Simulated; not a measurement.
A run. Input:

Input:
```yaml
crystal:
  lattice:
    - [3.4754076259, 0.0, 0.0]
    - [-1.737703813, 3.0097912926, 0.0]
    - [0.0, 0.0, 13.8317709723]
  atoms:
    - { symbol: Te, position: [0.3333333333, 0.6666666667, 0.8804051413] }
    - { symbol: Te, position: [0.6666666667, 0.3333333333, 0.1195948587] }
    - { symbol: Te, position: [0.6666666667, 0.3333333333, 0.3804051413] }
    - { symbol: Te, position: [0.3333333333, 0.6666666667, 0.6195948587] }
    - { symbol: W, position: [0.3333333333, 0.6666666667, 0.25] }
    - { symbol: W, position: [0.6666666667, 0.3333333333, 0.75] }
kpoints:
  mp_grid: { grid: [9, 9, 2] }
  band_path:
    path:
      - [[0.0, 0.0, 0.0], [0.5, 0.0, 0.0], [0.3333333333, 0.3333333333, 0.0], [0.0, 0.0, 0.0], [0.0, 0.0, 0.5], [0.5, 0.0, 0.5], [0.3333333333, 0.3333333333, 0.5], [0.0, 0.0, 0.5]]  # Γ-M-K-Γ-A-L-H-A
      - [[0.5, 0.0, 0.5], [0.5, 0.0, 0.0]]  # L-M
      - [[0.3333333333, 0.3333333333, 0.5], [0.3333333333, 0.3333333333, 0.0]]  # H-K
      - [VBM, CBM]
    npoints: 12
basis: { xc_grid: 2 }
hamiltonian:
  xc: lda
  pseudopotentials: { kind: paw }
scf:
  n_extra_bands: 12
  convergence: { dr2_threshold: 0.0000000001 }
  occupations: { method: fixed }
checkpoint: { write: static.run }
output:
  forces: true
  stress: true
  eigenvalues: true
  cutoff_correction: 700 eV
  dos:
    e_range: [-15.0, 12.0]
    de: 0.05
    nscf_kmesh: { grid: [14, 14, 3] }
    projected: { site_lists: { cell: [Te, W] } }
```

Output (shortened):

```
Pseudopotential: Te, paw, valence charge 16
Pseudopotential: W, paw, valence charge 14
Functional definition: SPW92
Crystal: 6 atoms, lattice volume = 144.684 Å³
Basis set: ecut = 420 eV, 2825 PW (Γ), exchange–correlation on 48×48×192 points (8 copies of the dense FFT grid, shifted against one another)
Bands: 58, of which v1, the nominal top of the filled ones, is band 46 counted from 1 (45 counted from 0)
Symmetry: 24 space group operations
Space group: P63/mmc (ITA 194), of the structure as read, at distance tolerance 5.2e-5 Å
k-points: 24 of 162
SCF iter   1: F=—  HF=-47569.065337 eV  |F-HF|=—  |Δ(HF+E_count)|=         —  Δρ=6.33e-3  dr2=2.61e-2  ethr=1.77e-3  ⟨swp⟩=5.0  Hψ=5106  notcnv=0  defer=210
preconditioner: auto → Resta (q_TF=auto, 2.530 Å⁻¹)
SCF iter   2: F=—  HF=-47569.061717 eV  |F-HF|=—  |Δ(HF+E_count)|=   3.62e-3  Δρ=3.42e-3  dr2=7.76e-3  ethr=2.84e-5  ⟨swp⟩=2.9  Hψ=2602  notcnv=0  defer=240
SCF iter   3: F=—  HF=-47569.061722 eV  |F-HF|=—  |Δ(HF+E_count)|=   4.32e-6  Δρ=1.21e-3  dr2=2.75e-3  ethr=8.43e-6  ⟨swp⟩=2.0  Hψ=1532  notcnv=0  defer=238
SCF iter   4: F=—  HF=-47569.061463 eV  |F-HF|=—  |Δ(HF+E_count)|=   2.59e-4  Δρ=2.24e-4  dr2=8.50e-5  ethr=2.99e-6  ⟨swp⟩=2.0  Hψ=1544  notcnv=0  defer=238
SCF iter   5: F=—  HF=-47569.061470 eV  |F-HF|=—  |Δ(HF+E_count)|=   7.27e-6  Δρ=6.90e-5  dr2=7.57e-6  ethr=9.24e-8  ⟨swp⟩=2.0  Hψ=1550  notcnv=0  defer=193
SCF iter   6: F=—  HF=-47569.061455 eV  |F-HF|=—  |Δ(HF+E_count)|=   1.55e-5  Δρ=1.30e-5  dr2=3.62e-7  ethr=8.22e-9  ⟨swp⟩=2.2  Hψ=1664  notcnv=0  defer=161
SCF iter   7: F=—  HF=-47569.061455 eV  |F-HF|=—  |Δ(HF+E_count)|=   4.81e-8  Δρ=3.85e-6  dr2=2.00e-8  ethr=3.94e-10  ⟨swp⟩=3.0  Hψ=2237  notcnv=0  defer=159
SCF iter   8: F=—  HF=-47569.061455 eV  |F-HF|=—  |Δ(HF+E_count)|=   4.10e-9  Δρ=7.91e-7  dr2=9.72e-10  ethr=2.18e-11  ⟨swp⟩=2.0  Hψ=2166  notcnv=0  defer=162
SCF iter   9: F=-47569.061455 eV  HF=-47569.061455 eV  |F-HF|=1.46e-11  |Δ(HF+E_count)|=  5.09e-11  Δρ=1.62e-7  dr2=5.35e-11  ethr=1.00e-12  ⟨swp⟩=13.8  Hψ=7123  notcnv=0
SCF 1 converged in 9 iterations: F = -47569.061455 eV  dr2 = 5.35e-11
NSCF: frozen V_eff on 28 k-points
NSCF: frozen V_eff on 28 k-points
NSCF: frozen V_eff on 28 k-points
NSCF: frozen V_eff on 28 k-points
NSCF: frozen V_eff on 3 k-points
NSCF: frozen V_eff on 11 k-points
NSCF: frozen V_eff on 19 k-points
NSCF: frozen V_eff on 6 k-points
NSCF: frozen V_eff on 16 k-points
NSCF: frozen V_eff on 6 k-points
NSCF: frozen V_eff on 13 k-points
NSCF: frozen V_eff on 3 k-points
NSCF: frozen V_eff on 13 k-points
NSCF: frozen V_eff on 3 k-points
NSCF: frozen V_eff on 13 k-points
NSCF: frozen V_eff on 3 k-points
NSCF: frozen V_eff on 124 k-points
NSCF: frozen V_eff on 48 k-points
SCF converged after 9 iterations
Free energy (F): -47569.061455 eV
Harris-Foulkes:  -47569.061455 eV  (|F-HF|=1.46e-11)
Internal energy: -47569.061455 eV  (E = F + TS)
E sigma→0 (E₀):  -47569.061455 eV
Estimated correction to a cutoff of 700 eV: -0.008104 eV
Fermi energy:    13.240643 eV
--- Per-component energies (eV) ---
  E_band       = -1173.046561
  E_kinetic    = 1637.855015
  E_local      = -6759.961543  (includes V_loc(G=0)·N_el)
  E_nonlocal   = -1202.497299
  E_hartree    = 3924.473696
  E_xc         = -1029.221954
  E_vxc        = -902.335676  (∫ρ·V_xc dr)
  E_paw        = -34662.458211  (= ΣΔE_a)
  E_vpaw       = -1795.053998  (= ΣTr[D̂ρ^β])
  E_aug_tail   = -0.000884  (compensation charges beyond the density's cutoff)
  E_ewald      = -9480.531225
  E_core_change = 3.280951  (= ΣΔE_core)
  E_smearing   =  0.000000  (= −TS)
  E_closure    = 0.000000  (closes the sum)
  Σ components = -47569.061455   (vs F -47569.061455, Δ=0.00e0)
  [band-id]    e_kinetic+e_local+e_nonlocal+2·e_hartree+e_vxc+e_vpaw+e_augmentation_tail = -1173.046993   (vs E_band -1173.046561, Δ=-4.31e-4)
--- Forces (eV/Å), atoms counted from 1 ---
  atom   1  Te     0.00000000     0.00000000     0.00039508
  atom   2  Te     0.00000000     0.00000000    -0.00039508
  atom   3  Te     0.00000000     0.00000000     0.00039508
  atom   4  Te     0.00000000     0.00000000    -0.00039508
  atom   5  W      0.00000000     0.00000000     0.00000000
  atom   6  W      0.00000000     0.00000000     0.00000000
  max |Σ_I F_I| component: 2.43e-17 eV/Å
--- Stress (GPa, compression-positive) ---
        0.003283       0.000000       0.000000
        0.000000       0.003283       0.000000
        0.000000       0.000000       0.000903
  P = ⅓ Tr σ = 0.0025 GPa (0.025 kbar)
--- Band table (eV; the first three rows and the last of 24) ---
  k-point 0: bands = ["-60.6299", "-60.6299", "-24.9156", "-24.9156", "-24.8524", "-24.8524", "-24.8524", "-24.8524", "-23.3991", "-23.3991", "-23.3988", "-23.3988", "-23.3848", "-23.3848", "-23.3846", "-23.3846", "-23.3437", "-23.3437", "-23.3417", …
  k-point 1: bands = ["-60.6299", "-60.6299", "-24.9156", "-24.9156", "-24.8524", "-24.8524", "-24.8524", "-24.8524", "-23.3989", "-23.3989", "-23.3989", "-23.3989", "-23.3847", "-23.3847", "-23.3847", "-23.3847", "-23.3428", "-23.3428", "-23.3428", …
  k-point 2: bands = ["-60.6294", "-60.6294", "-24.9185", "-24.9185", "-24.8654", "-24.8654", "-24.8564", "-24.8564", "-23.3962", "-23.3961", "-23.3959", "-23.3958", "-23.3863", "-23.3862", "-23.3830", "-23.3828", "-23.3440", "-23.3419", "-23.3412", …
  k-point 23: bands = ["-60.6250", "-60.6250", "-24.9426", "-24.9426", "-24.9420", "-24.9420", "-24.9262", "-24.9262", "-23.3860", "-23.3860", "-23.3844", "-23.3844", "-23.3812", "-23.3812", "-23.3693", "-23.3693", "-23.3498", "-23.3498", "-23.3497", …
```

Cost: very roughly 90 core-seconds on shared cores.

Space group P6_3/mmc. The workflow started from a Materials Project entry (that database holds measured and hypothetical structures alike); the Crystallography Open Database copy checked does not list it. COD files the formula under space group No. 31, so this cell is another polymorph or a model. Whether it is the stable phase at ambient conditions was not checked. The LDA relaxation kept the symmetry of its start; its stability against distortions is not shown here. The run is not spin-polarised. A crystal of weakly bound layers computed without a dispersion correction: the cell and the soft elastic constants depend strongly on that. Scalar-relativistic: spin–orbit coupling is off unless named, which matters more the heavier the elements.

Potentials: the later of the program's two PAW sets.

The program is a plane-wave DFT code.
